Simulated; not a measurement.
The elements of this relaxed trial crystal are hidden behind letters.

```
lattice vectors (Å)
   4.7951    0.0000    0.0000
   0.0000    4.7951    0.0000
   0.0000    0.0000    4.7951
fractional positions
X 0.5000 0.5000 0.5000
Z 0.5000 0.0000 0.0000
Z 0.0000 0.5000 0.0000
Z 0.0000 0.0000 0.5000
```

All numbers below come from an electronic-structure code, DFT PBE, scalar-relativistic, plane waves, PAW, and for the lanthanide a 4f-in-core norm-conserving potential. Settings of the last relaxation (4-atom cell): 660 eV, 8×8×8 k points, Gaussian smearing of 0.10 eV, no spin polarisation.

* Space group: Pm-3m (No. 221)
* Conventional cell: a = 4.795 Å
* Volume per atom: 27.56 Å³
* Density: 7.49 g/cm³
* Energy over the elements: −0.50 eV/atom
* Gap on the 8×8×8 mesh of the 4-atom cell: 0 eV (a metal)

Energies are uncorrected and count from the elements' standard states at the same level.

Question: X is a lanthanide and Z is a p-block element of period 5. Which elements are they?

Answer: X = Pr, Z = Sn, so the formula is PrSn3, here in the Cu3Au (L1_2) type. Density times volume gives a mean mass of 7.49 × 27.56/1.6605 = 124.3 u per atom, and this set has 124.3 u. Pr has 12 Sn at 3.39 Å; Sn is surrounded by 4 Pr at 3.39 Å and 8 Sn at 3.39 Å. 

A structure relaxed within its symmetry needn't be a true minimum.

The lanthanide is trivalent by construction, without f bands, f moments or other valences. The reference runs of the other elements, and any phases without the lanthanide, used 420 eV, which shifts energies against them by under 10 meV/atom. The lanthanide's reference is the lowest of its hcp, dhcp and fcc cells.

Of two of the runs behind this (PBE cell relaxation; inputs of 4 to 8 atoms), the shorter needed 68 s of wall time and the longer 80 s, on one thread of Intel Xeon Platinum 8259CL (Skylake/Cascade Lake). Launch command: `dft run input.yaml --threads 1 --pin off --max-ram 2816MiB --backend cpu --events-out ev --progress --plain --runs-dir out`. The hosts were shared, so the times are rough. The program was a development build.
